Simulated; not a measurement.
A starting guess for SiO₂:

```
CELL_PARAMETERS angstrom
      1.17979     0.68115     4.56796
     -1.17979     0.68115     4.56796
      0.00000    -1.36230     4.56796
ATOMIC_POSITIONS crystal
  Si 0.00000 0.00000 0.00000
  O  0.75230 0.75230 0.75230
  O  0.58100 0.58100 0.58100
```

Problem. What pressure and largest force component does PBE (plane waves, PAW) find here?

Solution. 63.2 GPa and 3.72 eV/Å.

Problem. Cell and atoms are relaxed under the start's symmetry. What changes?

Solution. The volume grows by 57.8 % and the energy changes by -691 meV/atom; space group R3m. Structure at the end of this first relaxation, on a 12 × 12 × 12 k-mesh:
```
CELL_PARAMETERS angstrom
      1.31224     0.75762     5.82826
     -1.31224     0.75762     5.82826
      0.00000    -1.51524     5.82826
ATOMIC_POSITIONS crystal
  Si 0.99999 0.99999 0.99999
  O  0.72884 0.72884 0.72884
  O  0.60447 0.60447 0.60447
```

The cell is a constructed one: a structure type filled with these elements; neither database checked (COD, Materials Project) lists it. It is not the phase usual at ambient conditions (α-quartz, space group No. 152 or 154). Symmetry was held in the PBE relaxation; its stability against distortions is not shown here. A crystal of weakly bound layers computed without a dispersion correction: the cell and the soft elastic constants depend strongly on that.

Potentials: the later of the program's two PAW sets.
